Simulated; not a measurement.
SrO2:
```xyz
3
Lattice="-1.7817 1.7817 3.4088 1.7817 -1.7817 3.4088 1.7817 1.7817 -3.4088" Properties=species:S:1:pos:R:3 pbc="T T T"
Sr     0.0000     0.0000     0.0000
O      0.0000     0.0000     2.6575
O      0.0000     0.0000     4.1600
```

Relaxed with PBE. Special points in fractions of this cell's reciprocal vectors: Γ (0.000, 0.000, 0.000); X (0.000, 0.000, 0.500); P (0.250, 0.250, 0.250); N (0.000, 0.500, 0.000); M (0.500, 0.500, -0.500); S (0.318, 0.682, -0.318); S0 (-0.318, 0.318, 0.318); R (-0.137, 0.137, 0.500); G (0.500, 0.500, -0.137).

List the band energies nearest the valence-band maximum at these points for PBE in a plane-wave PAW code.

In eV from the valence-band maximum; about four levels below and three above (degenerate sets whole), none deeper than 8.9 eV; points with the same levels are listed once.

```csv
k,below,above
Γ,-3.44 -3.44 -1.08 -1.08,3.98 4.72 4.83
X,-4.00 -3.45 -2.31 -0.40,4.32 7.42 7.62
P,-3.84 -3.84 -1.27 -1.27,3.40 7.56 7.56
N,-4.94 -4.39 -0.67 -0.29,3.16 5.83 6.75
M,-3.72 -3.72 0.00 0.00,3.07 3.48 6.13
S,-4.61 -4.30 -0.53 -0.13,3.98 5.70 6.25
R,-4.00 -3.99 -1.77 -0.33,4.21 7.00 7.97
```

Space group I4/mmm (MoSi2 or CaC2 type). The first step of the workflow began from a Materials Project structure, measured or hypothetical; the Crystallography Open Database files this formula in space group No. 139, but the cells were not matched. Its standing as an ambient phase is unchecked. The PBE relaxation kept the symmetry of its start; its stability against distortions is not shown here. Scalar-relativistic: spin–orbit coupling is off unless named, which matters more the heavier the elements.

Potentials: the later of the program's two PAW sets.
